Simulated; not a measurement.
RbCl:
```
CELL_PARAMETERS angstrom
      4.00179     0.00000     0.00000
      0.00000     4.00179     0.00000
      0.00000     0.00000     4.00179
ATOMIC_POSITIONS crystal
  Rb 0.00000 0.00000 0.00000
  Cl 0.50000 0.50000 0.50000
```

Relaxed with PBE.

### Question
Which orbitals make up the states near the band edges in plane-wave PAW PBE?

### Answer
Top 1 eV of the valence band: Cl 3p 97 %. Bottom 1 eV of the conduction band: Rb 5s 75 %, Cl 3s 15 %. Projections are on Löwdin-orthogonalised atomic valence shells; empty p or d shells of many metals are not among them.

### Question
Tabulate the density of states.

### Answer
States/eV per cell of 2 atoms, in 0.25 eV bins, energy from the valence-band maximum.

```
E (eV)  total  Cl 3p  Rb 5s  Cl 3s
------  -----  -----  -----  -----
-7.86    0.00   0.00   0.00   0.00
-7.61    0.00   0.00   0.00   0.00
-7.36    0.00   0.00   0.00   0.00
-7.11    0.00   0.00   0.00   0.00
-6.86    0.00   0.00   0.00   0.00
-6.61    0.00   0.00   0.00   0.00
-6.36    0.00   0.00   0.00   0.00
-6.11    0.00   0.00   0.00   0.00
-5.86    0.00   0.00   0.00   0.00
-5.61    0.00   0.00   0.00   0.00
-5.36    0.00   0.00   0.00   0.00
-5.11    0.00   0.00   0.00   0.00
-4.86    0.00   0.00   0.00   0.00
-4.61    0.00   0.00   0.00   0.00
-4.36    0.00   0.00   0.00   0.00
-4.11    0.00   0.00   0.00   0.00
-3.86    0.00   0.00   0.00   0.00
-3.61    0.00   0.00   0.00   0.00
-3.36    0.00   0.00   0.00   0.00
-3.11    0.00   0.00   0.00   0.00
-2.86    0.00   0.00   0.00   0.00
-2.61    0.00   0.00   0.00   0.00
-2.36    0.00   0.00   0.00   0.00
-2.11    0.00   0.00   0.00   0.00
-1.86    0.00   0.00   0.00   0.00
-1.61    0.00   0.00   0.00   0.00
-1.36    0.35   0.29   0.05   0.00
-1.11    2.72   2.47   0.19   0.00
-0.86    6.54   6.15   0.22   0.01
-0.61    4.21   4.06   0.04   0.01
-0.36    4.86   4.75   0.02   0.00
-0.11    5.33   5.27   0.00   0.00
0.14     0.00   0.00   0.00   0.00
0.39     0.00   0.00   0.00   0.00
0.64     0.00   0.00   0.00   0.00
0.89     0.00   0.00   0.00   0.00
1.14     0.00   0.00   0.00   0.00
1.39     0.00   0.00   0.00   0.00
1.64     0.00   0.00   0.00   0.00
1.89     0.00   0.00   0.00   0.00
2.14     0.00   0.00   0.00   0.00
2.39     0.00   0.00   0.00   0.00
2.64     0.00   0.00   0.00   0.00
2.89     0.00   0.00   0.00   0.00
3.14     0.00   0.00   0.00   0.00
3.39     0.00   0.00   0.00   0.00
3.64     0.00   0.00   0.00   0.00
3.89     0.00   0.00   0.00   0.00
4.14     0.00   0.00   0.00   0.00
4.39     0.00   0.00   0.00   0.00
4.64     0.00   0.00   0.00   0.00
4.89     0.02   0.00   0.02   0.00
5.14     0.07   0.00   0.05   0.01
5.39     0.11   0.00   0.08   0.02
5.64     0.15   0.01   0.11   0.02
5.89     0.19   0.01   0.14   0.02
6.14     0.28   0.02   0.20   0.03
6.39     0.79   0.03   0.40   0.03
6.64     1.59   0.06   0.68   0.05
6.89     2.05   0.08   0.78   0.04
7.14     2.60   0.08   0.72   0.03
7.39     3.32   0.06   0.65   0.02
7.64     2.81   0.05   0.48   0.01
7.89     1.91   0.02   0.19   0.00
8.14     2.17   0.03   0.16   0.00
8.39     1.65   0.02   0.11   0.00
8.64     1.50   0.01   0.09   0.00
8.89     3.40   0.02   0.09   0.00
9.14     2.64   0.02   0.10   0.00
9.39     2.62   0.02   0.03   0.00
9.64     4.12   0.05   0.26   0.00
```

Space group Pm-3m (CsCl type). The first step of the workflow began from a Materials Project structure, measured or hypothetical; the Crystallography Open Database files this formula in space group No. 221, but the cells were not matched. It is not the phase usual at ambient conditions (space group No. 225). The cell was relaxed with PBE under the symmetry of its start; whether a distortion lowers the energy is not shown. Spin–orbit coupling is left out wherever it is not named.

Potentials: the later of the program's two PAW sets.
